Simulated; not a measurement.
AgI:
```
CELL_PARAMETERS angstrom
      0.00000     2.94987     2.94987
      2.94987     0.00000     2.94987
      2.94987     2.94987     0.00000
ATOMIC_POSITIONS crystal
  Ag 0.00000 0.00000 0.00000
  I  0.50000 0.50000 0.50000
```

Tensor components refer to the Cartesian frame of this cell.

### Question
Give the high-frequency dielectric tensor and the Born effective charge tensors of the independent atoms from DFPT, LDA (plane waves, PAW).

### Answer

ε∞:
```
8.76  0.00  0.00
0.00  8.76  0.00
0.00  0.00  8.76
```
Z* of atom 1 (Ag), rows: field, columns: displacement, in e:
```
1.66  0.00  0.00
0.00  1.66  0.00
0.00  0.00  1.66
```
Z* of atom 2 (I), rows: field, columns: displacement, in e:
```
-1.66   0.00   0.00
 0.00  -1.66   0.00
 0.00   0.00  -1.66
```

Space group Fm-3m (rock salt). This is a known high-pressure phase of the composition, computed here at zero pressure and temperature. The LDA relaxation kept the symmetry of its start; phonons on a q-mesh show imaginary modes. No spin polarisation was allowed. Scalar-relativistic: spin–orbit coupling is off unless named, which matters more the heavier the elements.

Potentials: the later of the program's two PAW sets.
